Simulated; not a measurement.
Relaxed As (A7 type, space group R-3m):

```
CELL_PARAMETERS angstrom
      1.89202     1.09236     3.36884
     -1.89202     1.09236     3.36884
      0.00000    -2.18472     3.36884
ATOMIC_POSITIONS crystal
  As 0.23031 0.23031 0.23031
  As 0.76969 0.76969 0.76969
```

In this cell atom 2 (As, nearest neighbour As at 2.535 Å; its periodic images, 3.8 Å or more away, move with it) is moved by s along Cartesian z, unit vector (0.000, 0.000, 1.000); all other atoms and the cell stay fixed.

Computed with PBE-D3(BJ) (plane waves to 420 eV, PAW, scalar-relativistic). k mesh 9×9×9 (Γ-centred), Fermi-Dirac smearing 0.05 eV. With partly filled bands, energies and forces of such displacements shift with the k mesh and the smearing. F∥ is the force on the atom along that direction. As was relaxed with its symmetry unable to fall. The PAW data are the program's earlier set.

| s (Å) | F∥ (eV/Å) |
|---|---|
| -0.250 | 0.914 |
| -0.200 | 0.938 |
| -0.150 | 0.855 |
| -0.100 | 0.664 |
| -0.050 | 0.384 |
| 0.000 | 0.017 |
| 0.050 | -0.398 |
| 0.100 | -0.839 |
| 0.150 | -1.293 |
| 0.200 | -1.748 |
| 0.250 | -2.191 |

What is the force constant k = d²E/ds² of this move at s = 0?

7.91 eV/Å². The forces along the line at the two nearest points give (0.384 − (-0.398)) / (2·0.050) = 7.82 eV/Å²; the next pair corrects for the finite step.

With two atoms in the cell this is the zone-centre optical mode along z (A1g). What wavenumber follows?

240 cm⁻¹. Reduced mass μ = 37.46 u; ν̃ = 521.5·√(k/μ) with k = 7.91 eV/Å².

(A displaced cell: forces are minus the slopes of the energy, force constants its curvatures, and phonons follow from these.)
